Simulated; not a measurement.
In₂TeO₂:
```yaml
crystal:
  lattice:
    - [3.74241, 0.00000, 0.00000]
    - [-1.87120, 3.24102, 0.00000]
    - [0.00000, 0.00000, 7.18693]
  atoms:
    - { symbol: In, position: [0.66667, 0.33333, 0.80821] }
    - { symbol: In, position: [0.33333, 0.66667, 0.19179] }
    - { symbol: Te, position: [0.00000, 0.00000, 0.50000] }
    - { symbol: O, position: [0.66667, 0.33333, 0.11918] }
    - { symbol: O, position: [0.33333, 0.66667, 0.88082] }
```

Relaxed with PBEsol. Special points in fractions of this cell's reciprocal vectors: Γ (0.000, 0.000, 0.000); M (0.500, 0.000, 0.000); K (0.333, 0.333, 0.000); A (0.000, 0.000, 0.500); L (0.500, 0.000, 0.500); H (0.333, 0.333, 0.500).

Q: List the band energies nearest the Fermi level at these points for PBEsol (plane waves, PAW).

A: In eV from the Fermi level; about four levels below and three above (degenerate sets whole), none deeper than 8.9 eV; points with the same levels are listed once.

```
k                          below           above
-  -----------------------------  --------------
Γ        -3.32 -3.32 -2.56 -2.02  0.46 0.46 2.61
M        -2.86 -2.35 -0.73 -0.61  2.30 3.46 4.60
K  -4.83 -4.83 -2.52 -2.52 -1.55  1.25 1.25 4.23
A        -4.22 -4.22 -3.32 -3.32  0.47 0.47 0.63
L        -3.95 -1.75 -0.74 -0.32  2.12 3.18 4.48
H  -3.82 -3.82 -3.64 -3.64 -1.80  1.24 1.24 4.68
```

Space group P-3m1. The start of the workflow was typed in or built on a structure type; neither database checked (COD, Materials Project) lists it. Whether it is the stable phase at ambient conditions was not checked. Symmetry was held in the PBEsol relaxation; whether a distortion lowers the energy is not shown. Spin–orbit coupling is left out wherever it is not named.

Potentials: the earlier of the program's two PAW sets. The files were generated under PBE; for other functionals the program regenerates the frozen cores, and for LDA and PBEsol the local potential too.
